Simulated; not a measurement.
Data:

BAs:
```
CELL_PARAMETERS angstrom
      2.90293     0.00000     0.00000
      0.00000     2.90293     0.00000
      0.00000     0.00000     2.90293
ATOMIC_POSITIONS crystal
  B  0.00000 0.00000 0.00000
  As 0.50000 0.50000 0.50000
```

This is the PBEsol-relaxed structure.

Question: All from plane-wave PAW PBEsol, unless another level is named. Estimate the electronic character.

Answer: metallic (no gap).

Question: Next, the density of states at the Fermi level?

Answer: 0.43 states/eV per atom (mean over ±0.08 eV).

Question: Predict the gap with spin–orbit coupling.

Answer: none (metallic).

Space group Pm-3m (CsCl type). The start of the workflow was typed in or built on a structure type; neither database checked (COD, Materials Project) lists it. It is not the phase usual at ambient conditions (space group No. 216). Symmetry was held in the PBEsol relaxation. At this level the phase is dynamically unstable (imaginary phonons). The volume moved by 26 % from the start of the relaxation. Its formation energy is positive at this level, so the cell may be metastable or incomplete. Scalar-relativistic: spin–orbit coupling is off unless named, which matters more the heavier the elements.

Potentials: the earlier of the program's two PAW sets. The files were generated under PBE; for other functionals the program regenerates the frozen cores, and for LDA and PBEsol the local potential too.
